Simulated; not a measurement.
BeO:
```
CELL_PARAMETERS angstrom
      2.69278     0.00000     0.00000
     -1.34639     2.33202     0.00000
      0.00000     0.00000     4.37264
ATOMIC_POSITIONS crystal
  Be 0.33333 0.66667 0.99990
  Be 0.66667 0.33333 0.49990
  O  0.33333 0.66667 0.37760
  O  0.66667 0.33333 0.87760
```

Tensor components refer to the Cartesian frame of this cell.

Q: Give the proper piezoelectric stress tensor with relaxed ions from DFT-PBEsol with PAW potentials.

A: In C/m², rows x, y, z, Voigt columns; mesh uncertainty up to 0.00.
```
 0.00   0.00   0.00   0.00  -0.09   0.00
 0.00   0.00   0.00  -0.09   0.00   0.00
-0.23  -0.23   0.38   0.00   0.00   0.00
```

The elastic tensor of the same run (GPa):

```
 437   125  89.7   0.0   0.0   0.0
 125   437  89.7   0.0   0.0   0.0
89.7  89.7   475   0.0   0.0   0.0
 0.0   0.0   0.0   138   0.0   0.0
 0.0   0.0   0.0   0.0   138   0.0
 0.0   0.0   0.0   0.0   0.0   156
```

Q: Convert to strain constants d = e·S.

A: In pC/N:
```
 0.0   0.0   0.0   0.0  -0.6   0.0
 0.0   0.0   0.0  -0.6   0.0   0.0
-0.6  -0.6   1.0   0.0   0.0   0.0
```

Space group P6_3mc (wurtzite). Symmetry was held in the PBEsol relaxation; phonons on a q-mesh show no instability.

Potentials: the earlier of the program's two PAW sets. The files were generated under PBE; for other functionals the program regenerates the frozen cores, and for LDA and PBEsol the local potential too.
